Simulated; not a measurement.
Problem. TaS2 in space group P6_3/mmc (No. 194; Ta on 2c, S on 4f) is relaxed with LDA in a plane-wave PAW code. What lattice parameters of the conventional cell result?

Solution. a = 3.270 Å, c = 11.982 Å.

Problem. Give the free coordinates with the occupied sites.

Solution. In one choice of origin and axes:

| atom | site | symmetry | x | y | z |
|---|---|---|---|---|---|
| Ta | 2c | -6m2 | 0.3333 | 0.6667 | 0.2500 |
| S | 4f | 3m. | 0.6667 | 0.3333 | 0.1204 |

Problem. Is it a metal or does it have a gap at this level?

Solution. No gap at this level.

A made-up cell: these elements were put on the sites of a structure type; the Crystallography Open Database files this formula in space group No. 194, but the cells were not matched. It is not the phase usual at ambient conditions (space group No. 164). The cell was relaxed with LDA under the symmetry of its start; of distortions, only those at the zone centre were tested. No spin polarisation was allowed. A crystal of weakly bound layers computed without a dispersion correction: the cell and the soft elastic constants depend strongly on that. Scalar-relativistic: spin–orbit coupling is off unless named, which matters more the heavier the elements.

Potentials: the later of the program's two PAW sets.
